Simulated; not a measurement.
IrO₂ (space group Pa-3)

```
IrO2
1.0
    4.86280     0.00000     0.00000
    0.00000     4.86280     0.00000
    0.00000     0.00000     4.86280
Ir O
4 8
Direct
  0.50000   0.50000   0.00000
  0.00000   0.50000   0.50000
  0.00000   0.00000   0.00000
  0.50000   0.00000   0.50000
  0.15073   0.84927   0.34927
  0.84927   0.15073   0.65073
  0.34927   0.15073   0.84927
  0.65073   0.84927   0.15073
  0.65073   0.65073   0.65073
  0.34927   0.34927   0.34927
  0.84927   0.34927   0.15073
  0.15073   0.65073   0.84927
```

The slice is a {100} plane (indices of the conventional cell) through the point (0.500, 0.000, 0.500) (fractional), spanned by u = [100] and v = [010] in vectors of this cell: u (4.86 Å) and v (4.86 Å, at 90° to u). It covers one period; positions are fractions (u, v).

Method: PBEsol (plane waves to 420 eV, PAW, scalar-relativistic). k mesh 8×8×8. These are valence fields of a PAW run, semicore shells included where kept as valence: close to a nucleus they are smooth pseudo fields. IrO2 is run without spin polarisation and with no Hubbard U. IrO2 was relaxed with its symmetry unable to fall. Spin-orbit coupling is left out, though Ir is heavy. This structure of IrO2 comes from the Materials Project and wasn't matched to a measured cell, so whether it has been observed is unchecked; the measured ambient cells at hand have space group No. 136.

Three fields on this plane, each scaled to ten steps between its own extremes (0 low, 9 high; the total valence density on a logarithmic scale, the potential cut 8 eV below its top; x marks points blanked near nuclei; v = 0 in the bottom row):

Map A
```
|xxxx00157899998764100xxx|
|xxxx00368999987544100xxx|
|xxx000468899875xxx2000xx|
|000002578887764xxx320000|
|000014677765543xx4443000|
|101234565432101234565432|
|543xx4443000000014677765|
|764xxx320000000002578887|
|875xxx2000xxxxx000468899|
|987544100xxxxxxx00368999|
|998764100xxxxxxx00157899|
|999875100xxxxxxx00157899|
|999875100xxxxxxx00146789|
|999986300xxxxxxx00144578|
|8998864000xxxxx0002xxx57|
|7788875200000000023xxx46|
|55677764100000003444xx34|
|123456543210123456543210|
|00003444xx34556777641000|
|0000023xxx46778887520000|
|xxx0002xxx578998864000xx|
|xxxx00144578999986300xxx|
|xxxx00146789999875100xxx|
|xxxx00157899999875100xxx|
```

Map B
```
|xxxx96432111234555569xxx|
|xxxx85321001245666668xxx|
|xxx974310001356xxx6679xx|
|998754210012356xxx655689|
|666654321123456xx6544456|
|556665432334556665432334|
|456xx6544456666654321123|
|356xxx655689998754210012|
|356xxx6679xxxxx974310001|
|245666668xxxxxxx85321001|
|234555569xxxxxxx96432111|
|122334569xxxxxxx96543322|
|211123469xxxxxxx96555543|
|210012358xxxxxxx86666654|
|3100013479xxxxx9766xxx65|
|3210012457899986556xxx65|
|43211234566666544456xx65|
|543323456665543323456665|
|66544456xx65432112345666|
|9986556xxx65321001245789|
|xxx9766xxx653100013479xx|
|xxxx86666654210012358xxx|
|xxxx96555543211123469xxx|
|xxxx96543322122334569xxx|
```

Map C
```
|xxxx74211100036876324xxx|
|xxxx64210000269998522xxx|
|xxx542100001489xxx6324xx|
|643221100001479xxx632357|
|322232100011357xx7522233|
|234554311122234554311122|
|357xx7522233322232100011|
|479xxx632357643221100001|
|489xxx6324xxxxx542100001|
|269998522xxxxxxx64210000|
|036876324xxxxxxx74211100|
|002443236xxxxxxx63234420|
|000111247xxxxxxx42367863|
|200001246xxxxxxx22589996|
|4100001245xxxxx4236xxx98|
|4100001122346753236xxx97|
|31100012322233322257xx75|
|222111345543222111345543|
|33322257xx75311000123222|
|6753236xxx97410000112234|
|xxx4236xxx984100001245xx|
|xxxx22589996200001246xxx|
|xxxx42367863000111247xxx|
|xxxx63234420002443236xxx|
```

### Question
Assign the maps to these fields: electron localisation function (ELF); valence electron density; electrostatic potential energy of an electron, from the cell's mean.

### Answer
A is the electrostatic potential energy of an electron, from the cell's mean; B is the valence electron density; C is the electron localisation function (ELF).
